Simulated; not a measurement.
Consider the following.

SiO₂:
```
SiO2
1.0
    4.08141     0.00000     0.00000
    0.00000     5.04055     0.00000
    0.00000     0.00000     4.49564
Si O
4 8
Direct
  0.50000   0.34793   0.75000
  0.50000   0.65207   0.25000
  0.00000   0.15207   0.25000
  0.00000   0.84793   0.75000
  0.26840   0.61716   0.58016
  0.73160   0.38284   0.41984
  0.23160   0.88284   0.08016
  0.76840   0.11716   0.91984
  0.76840   0.88284   0.41984
  0.23160   0.11716   0.58016
  0.73160   0.61716   0.91984
  0.26840   0.38284   0.08016
```

This is the PBEsol-relaxed structure. Tensor components refer to the Cartesian frame of this cell.

Q: All from plane-wave PAW PBEsol, unless another level is named. Predict the Born charges (a third of the trace).

A: Si +3.95, O -1.98 e.

Q: Next, the electronic dielectric constant ε∞ (DFPT)?

A: 3.48 (xx), 3.57 (yy), 3.61 (zz).

Space group Pbcn. The first step of the workflow began from a Materials Project structure, measured or hypothetical; the Crystallography Open Database copy checked does not list it. It is not the phase usual at ambient conditions (space group No. 92, 152, 154). Symmetry was held in the PBEsol relaxation; its stability against distortions is not shown here.

Potentials: the earlier of the program's two PAW sets. The files were generated under PBE; for other functionals the program regenerates the frozen cores, and for LDA and PBEsol the local potential too.
